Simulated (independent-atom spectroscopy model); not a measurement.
Model calculation of the angle-resolved photoelectron peak ratio of a uniform film on a substrate, with effective attenuation lengths from TPP-2M inelastic mean free paths (nominal band gaps) corrected for elastic scattering by the single-scattering albedo, Dirac-Hartree-Slater cross sections, magic-angle geometry in the dipole approximation. Angles are from the surface normal. Film La (5.63 g/cm³) on InP (4.81 g/cm³), photon energy 9251.7 eV, peaks La 2p3/2 (film) and In 2p3/2 (substrate).

Attenuation lengths: 5.35 nm for the film peak in the film, 7.50 nm for the substrate peak in the film and 8.48 nm in the substrate.

**Question.** The model is R = R∞·[1 − exp(−d/(L_f cos θ))]/exp(−d/(L_s cos θ)), with L_f and L_s the lengths of the film and substrate peaks in the film, and R∞ = 1.467 the ratio of the two bulk signals. How thick is the film?

```
emission angle (°)  film/substrate ratio
                 0                0.0946
                10                0.0961
                20                 0.101
                30                 0.109
                40                 0.124
                45                 0.135
                50                 0.148
                55                 0.167
```

**Answer.** d = 0.34 nm. At normal emission 1 − exp(−d/L_f) = 0.0616 and exp(−d/L_s) = 0.956, which gives R ≈ 0.0946.
